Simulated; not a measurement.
Ga$_{2}$O$_{3}$:
```cif
data_Ga8O12
_chemical_formula_sum 'Ga8 O12'
_space_group_name_H-M_alt 'C2/m'
_space_group_IT_number 12
_space_group_name_Hall '-C 2y'
_cell_length_a 12.25549
_cell_length_b 3.03941
_cell_length_c 5.80841
_cell_angle_alpha 90.000
_cell_angle_beta 103.809
_cell_angle_gamma 90.000
loop_
_space_group_symop_operation_xyz
  'x, y, z'
  '-x, -y, -z'
  '-x, y, -z'
  'x, -y, z'
  'x+1/2, y+1/2, z'
  '-x+1/2, -y+1/2, -z'
  '-x+1/2, y+1/2, -z'
  'x+1/2, -y+1/2, z'
loop_
_atom_site_label
_atom_site_type_symbol
_atom_site_symmetry_multiplicity
_atom_site_Wyckoff_symbol
_atom_site_fract_x
_atom_site_fract_y
_atom_site_fract_z
_atom_site_occupancy
Ga1 Ga 4 i 0.09046 0.00000 0.79465 1
Ga2 Ga 4 i 0.15879 0.50000 0.31432 1
O1 O 4 i 0.16418 0.00000 0.10909 1
O2 O 4 i 0.17336 0.00000 0.56356 1
O3 O 4 i 0.49631 0.00000 0.25627 1
```
(The calculation used a cell of 10 atoms; values per cell refer to that cell.)

Relaxed at zero pressure with r²SCAN in a plane-wave PAW code.

**Question.** The volume is raised by 3 % and shape and atoms relax at that volume. What pressure results, and how do the axes share the change?

**Answer.** -5.1 GPa; a 1.3 %, b 0.8 %, c 0.8 %; the energy rises by 5 meV/atom.

**Question.** The gap sampled on the k-mesh is 3.03 eV before. And after?

**Answer.** 2.79 eV.

**Question.** Give the new structure.

**Answer.** 
Space group C2/m (No. 12); a = 12.417 Å, b = 3.065 Å, c = 5.857 Å, α = γ = 90.00°, β = 103.85°

```csv
atom,site,symmetry,x,y,z
Ga,4i,m,0.0897,0.0000,0.7940
Ga,4i,m,0.1582,0.5000,0.3148
O,4i,m,0.1610,0.0000,0.1094
O,4i,m,0.1742,0.0000,0.5659
O,4i,m,0.4960,0.0000,0.2579
```

The phase is kept; no other phase was compared at this pressure.

The cell was relaxed with r²SCAN under the symmetry of its start. Scalar-relativistic: spin–orbit coupling is off unless named, which matters more the heavier the elements.

Potentials: the later of the program's two PAW sets.
